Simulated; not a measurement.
Starting cell, TiSi2 (C54 type, space group Fddd):

```
CELL_PARAMETERS angstrom
      0.00000     4.09012     4.24970
      2.38007     0.00000     4.24970
      2.38007     4.09012     0.00000
ATOMIC_POSITIONS crystal
  Si 0.66373 0.33627 0.66373
  Si 0.33627 0.66373 0.33627
  Si 0.58627 0.91373 0.58627
  Si 0.91373 0.58627 0.91373
  Ti 0.00000 0.00000 0.00000
  Ti 0.25000 0.25000 0.25000
```

In this cell atom 6 (Ti, nearest neighbour Si at 2.536 Å; its periodic images, 4.7 Å or more away, move with it) is moved by s along Cartesian z, unit vector (0.000, 0.000, 1.000); all other atoms and the cell stay fixed.

These are PBEsol (plane waves to 420 eV, PAW, scalar-relativistic) values and carry that method's errors. k mesh 10×10×10 (Γ-centred), Fermi-Dirac smearing 0.05 eV. Energies are smeared free energies. With partly filled bands, energies and forces of such displacements shift with the k mesh and the smearing. The PAW data are the program's earlier set. TiSi2 is run without spin polarisation. TiSi2 was relaxed with its symmetry unable to fall. ΔE is measured from the undisplaced structure. The last digit holds for this mesh only.

```tsv
s (Å)	ΔE (meV/cell)
-0.510	withheld
-0.408	1397.6
-0.306	755.4
-0.204	325.7
-0.102	79.9
0.000	0.0
0.102	79.9
0.204	325.7
0.306	755.4
0.408	1397.6
0.510	withheld
```

Fit an even polynomial form (powers 2, 4) to the given rows and predict ΔE at s = 0.510.

Least squares on the 9 given rows: ΔE = (7641)·s² + (4533)·s⁴, in meV/cell with s in Å; root-mean-square residual 0.12 meV/cell. At 0.510 the fit gives 2294.1 meV/cell; the calculation gives 2288.4 meV/cell, so the extrapolation is off by 5.7 (+0.2 %). The quadratic term alone would give 1987.4 meV/cell.

(For displaced atoms, the force is minus the slope of the energy, and its curvature is a force constant, which sets phonon frequencies.)
